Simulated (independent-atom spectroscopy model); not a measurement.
**X-ray reflectivity of Rh / BaTiO₃ / Cr / Ti / SrTiO₃**

Model calculation of the specular X-ray reflectivity by Parratt recursion with Névot-Croce roughness and Henke factors; no beam divergence or background; θ is the grazing angle of incidence, not 2θ. Photon energy 8047.8 eV; layers from the top.

| layer | density (g/cm³) | thickness (nm) | roughness of its top (nm) |
| --- | --- | --- | --- |
| Rh | 11.48 | 36.4 | 0.37 |
| BaTiO₃ | 5.16 | 20.4 | 0.22 |
| Cr | 6.18 | 2.17 | 0.58 |
| Ti | 4.23 | 13 | 0.48 |
| SrTiO₃ | 5.12 | substrate | 0.44 |

(θ (°), log₁₀ R): (0.060, -0.01), (0.070, -0.01), (0.080, -0.01), (0.090, -0.01), (0.100, -0.02), (0.110, -0.02), (0.120, -0.02), (0.130, -0.02), (0.140, -0.02), (0.150, -0.02), (0.160, -0.03), (0.170, -0.03), (0.180, -0.03), (0.190, -0.03), (0.200, -0.03), (0.210, -0.04), (0.220, -0.04), (0.230, -0.04), (0.240, -0.04), (0.250, -0.05), (0.260, -0.05), (0.270, -0.05), (0.280, -0.05), (0.290, -0.06), (0.300, -0.06), (0.310, -0.06), (0.320, -0.07), (0.330, -0.07), (0.340, -0.08), (0.350, -0.08), (0.360, -0.09), (0.370, -0.09), (0.380, -0.10), (0.390, -0.11), (0.400, -0.12), (0.410, -0.14), (0.420, -0.15), (0.430, -0.18), (0.440, -0.21), (0.450, -0.26), (0.460, -0.34), (0.470, -0.46), (0.480, -0.55), (0.490, -0.61), (0.500, -0.71), (0.510, -0.87), (0.520, -1.00), (0.530, -0.99), (0.540, -0.95), (0.550, -0.98), (0.560, -1.08), (0.570, -1.21), (0.580, -1.36), (0.590, -1.47), (0.600, -1.45), (0.610, -1.35), (0.620, -1.26), (0.630, -1.27), (0.640, -1.38), (0.650, -1.60)

The reflectivity stays below one half from 0.46° on. Away from its ends the grid shows 2 minima deeper than 0.02 in log₁₀ R, and log₁₀ R is -1.6 at 0.65°.
